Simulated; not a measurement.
ZrCl$_{2}$:
```yaml
crystal:
  lattice:
    - [1.66728, 0.96260, 6.29202]
    - [-1.66728, 0.96260, 6.29202]
    - [0.00000, -1.92521, 6.29202]
  atoms:
    - { symbol: Zr, position: [0.99993, 0.99993, 0.99993] }
    - { symbol: Cl, position: [0.57768, 0.57768, 0.57768] }
    - { symbol: Cl, position: [0.75550, 0.75550, 0.75550] }
```

Relaxed with LDA. Special points in fractions of this cell's reciprocal vectors: Γ (0.000, 0.000, 0.000); T (0.500, 0.500, 0.500); H2 (0.818, 0.182, 0.500); H0 (0.500, -0.182, 0.182); L (0.500, 0.000, 0.000); S0 (0.341, -0.341, 0.000); S2 (0.659, 0.000, 0.341); F (0.500, 0.000, 0.500).

### Question
List the band energies nearest the valence-band maximum at these points for DFT-LDA with PAW potentials.

### Answer
In eV from the valence-band maximum; about four levels below and three above (degenerate sets whole), none deeper than 8.9 eV; points with the same levels are listed once.

```tsv
k	below	above
Γ	-4.39 -4.39 -4.36 -0.82	1.30 1.30 2.02 2.02
T	-4.66 -4.66 -4.30 -4.30 -0.28	1.22 1.22 2.07 2.07
H2	-6.07 -5.78 -5.22 -0.02	2.19 2.37 3.10
L	-5.52 -4.99 -4.50 -1.18	2.46 3.09 3.10
S0	-6.10 -5.70 -5.26 0.00	2.23 2.33 3.05
F	-5.40 -5.35 -4.73 -1.18	2.17 3.22 3.40
```

Space group R3m. The first step of the workflow began from a Materials Project structure, measured or hypothetical; the Crystallography Open Database files this formula in space group No. 160, but the cells were not matched. Whether it is the stable phase at ambient conditions was not checked. The cell was relaxed with LDA under the symmetry of its start; of distortions, only those at the zone centre were tested. The run is not spin-polarised. A crystal of weakly bound layers computed without a dispersion correction: the cell and the soft elastic constants depend strongly on that. Spin–orbit coupling is left out wherever it is not named.

Potentials: the later of the program's two PAW sets.
